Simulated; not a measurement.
InP:
```cif
data_In4P4
_chemical_formula_sum 'In4 P4'
_space_group_name_H-M_alt 'P63mc'
_space_group_IT_number 186
_space_group_name_Hall 'P 6c -2c'
_cell_length_a 4.15257
_cell_length_b 4.15257
_cell_length_c 13.59703
_cell_angle_alpha 90.000
_cell_angle_beta 90.000
_cell_angle_gamma 120.000
loop_
_atom_site_label
_atom_site_type_symbol
_atom_site_symmetry_multiplicity
_atom_site_Wyckoff_symbol
_atom_site_fract_x
_atom_site_fract_y
_atom_site_fract_z
_atom_site_occupancy
In1 In 2 b 0.66667 0.33333 0.00000 1
P1 P 2 b 0.66667 0.33333 0.18771 1
In2 In 2 a 0.00000 0.00000 0.25012 1
P2 P 2 a 0.00000 0.00000 0.43717 1
```

Relaxed with PBEsol.

Task: Give the optical modes at the zone centre with their infrared activity from DFPT, the unnamed program at the PBEsol level (PAW).

Result: Transverse frequencies, without the LO–TO term; a row sums one degenerate level.

```
ω (cm⁻¹)  degeneracy  IR ((D/Å)²/amu)     activity  symmetry
--------  ----------  ---------------  -----------  --------
43                 2             0.00  IR-inactive        E2
44                 2             0.00  IR-inactive        E2
51                 2             0.00  IR-inactive        E1
114                1             0.00  IR-inactive        B1
115                1             0.00  IR-inactive        B1
161                1             0.00  IR-inactive        A1
295                1            24.41           IR        A1
297                2             0.00  IR-inactive        E2
298                2            43.86           IR        E1
301                2             1.23           IR        E1
302                2             0.00  IR-inactive        E2
326                1             0.05           IR        A1
328                1             0.00  IR-inactive        B1
331                1             0.00  IR-inactive        B1
```

Space group P6_3mc. The start of the workflow was typed in or built on a structure type; the Crystallography Open Database copy checked does not list it. It is not the phase usual at ambient conditions (space group No. 216). The PBEsol relaxation kept the symmetry of its start; its stability against distortions is not shown here.

Potentials: the earlier of the program's two PAW sets. The files were generated under PBE; for other functionals the program regenerates the frozen cores, and for LDA and PBEsol the local potential too.
